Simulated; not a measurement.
Data:

GdCo₃B₂:
```yaml
crystal:
  lattice:
    - [5.05793, 0.00000, 0.00000]
    - [-2.52897, 4.38030, 0.00000]
    - [0.00000, 0.00000, 2.93246]
  atoms:
    - { symbol: Gd, position: [0.00000, 0.00000, 0.00000] }
    - { symbol: B, position: [0.33333, 0.66667, 0.00000] }
    - { symbol: B, position: [0.66667, 0.33333, 0.00000] }
    - { symbol: Co, position: [0.50000, 0.00000, 0.50000] }
    - { symbol: Co, position: [0.50000, 0.50000, 0.50000] }
    - { symbol: Co, position: [0.00000, 0.50000, 0.50000] }
```
The run is spin-polarised, from the one starting order tried: ferromagnetic. The moments were free to change.

This is the r²SCAN-relaxed structure.

**Question.** All from r²SCAN in a plane-wave PAW code, unless another level is named. Estimate the Bader charges.

**Answer.** Gd +1.44, B -0.48, Co -0.16 e.

Space group P6/mmm. The workflow started from an entry of the Crystallography Open Database (COD). Whether it is the stable phase at ambient conditions was not checked. Symmetry was held in the r²SCAN relaxation; whether a distortion lowers the energy is not shown. Magnetic state: ferrimagnetic, with the Co moments opposite to that of Gd, reached from a ferromagnetic start, the only one run; not a proven ground state. Caveat: open 4f shells can settle in a state that is not the lowest. The program gave a warning on the electronic state, which may not be the lowest. No Hubbard U is applied. Spin–orbit coupling is left out wherever it is not named.

Potentials: the later of the program's two PAW sets.
